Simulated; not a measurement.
Li:
```
Li
1.0
   -3.43361     3.43361     3.43361
    3.43361    -3.43361     3.43361
    3.43361     3.43361    -3.43361
Li
8
Direct
  0.00011   0.50000   0.00000
  0.50000   0.00000   0.50011
  0.00000   0.00011   0.50000
  0.99989   0.99989   0.99989
  0.49989   0.49989   0.49989
  0.00000   0.50011   0.50000
  0.50000   0.00000   0.00011
  0.50011   0.50000   0.00000
```

Relaxed with PBEsol. Special points in fractions of this cell's reciprocal vectors: Γ (0.000, 0.000, 0.000); H (0.500, -0.500, 0.500); N (0.000, 0.000, 0.500); P (0.250, 0.250, 0.250).

### Question
List the band energies nearest the Fermi level at these points for the unnamed program at the PBEsol level (PAW).

### Answer
In eV from the Fermi level; about four levels below and three above (degenerate sets whole), none deeper than 8.9 eV; points with the same levels are listed once.

```csv
k,below,above
Γ,-3.57,0.24 0.24 0.24 0.24 0.24 0.24
H,-1.16 -1.16 -1.16 -1.16 -1.16 -1.16,3.38 3.38 3.38 3.38 3.38 3.38
N,-0.04 -0.04 -0.04 -0.04,1.79 1.79 3.86 3.86
P,-1.79 -1.79 -1.79 -1.79,2.58 2.58 2.58 2.58 2.58 2.58 2.58 2.58
```

Space group Im-3m (bcc (W type)). Symmetry was held in the PBEsol relaxation. Point labels and valley counts follow the cell and symmetry of the run, lower than the named group.

Potentials: the earlier of the program's two PAW sets. The files were generated under PBE; for other functionals the program regenerates the frozen cores, and for LDA and PBEsol the local potential too.
